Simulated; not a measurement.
How far is this Na2Hg from the hull?

Method: DFT PBE, scalar-relativistic, plane waves, PAW. Settings: cutoff 420 eV, Γ-centred meshes spaced at most about 0.3 Å⁻¹, and about 0.25 Å⁻¹ or finer for metals (2π included), Gaussian smearing. No spin polarisation.

The zero of energy is the elements' standard structures at the same level; no fitted shifts are applied. The references include crystalline Hg.

Temperature and zero-point effects are left out. For metals, differences of a few meV/atom aren't resolved. These runs have no spin–orbit coupling, which can matter for Hg.

The competitors are the elements and 6 reference phases of this chemical system (from databases or known types: Na3Hg, Na3Hg2, Na8Hg3, NaHg, NaHg2, NaHg3), relaxed at the same level; other known phases may be missing.

The candidate was reached from: InCu2 type (P6_3/mmc).

```xyz
6
Lattice="5.4150 0.0000 0.0000 -2.7075 4.6895 0.0000 0.0000 0.0000 6.7686" Properties=species:S:1:pos:R:3 pbc="T T T"
Na    0.0000    3.1263    1.6922
Na    2.7075    1.5632    5.0765
Na    0.0000    0.0000    0.0000
Na    0.0000    0.0000    3.3843
Hg    0.0000    3.1263    5.0765
Hg    2.7075    1.5632    1.6922
```

The lowest competing mixture at this composition:

| phase | space group | source | share of atoms | ΔE_f (eV/atom) |
| --- | --- | --- | --- | --- |
| Na3Hg2 | P4_2/mnm (No. 136) | Materials Project | 0.4762 | -0.232 |
| Na8Hg3 | R-3c (No. 167) | Materials Project | 0.5238 | -0.179 |

Question: What are the hull's energy here, the candidate's formation energy and its margin?

Answer: The hull lies at -0.204 eV/atom, the weighted sum of the last column. The candidate has -0.193 eV/atom, which is 11 meV/atom above it. The candidate matches no cell in the subsets of the Crystallography Open Database and the Materials Project at hand. Such a margin is small enough for a metastable phase. Whether it is a true minimum wasn't tested by phonons. It has the Ni2In type.
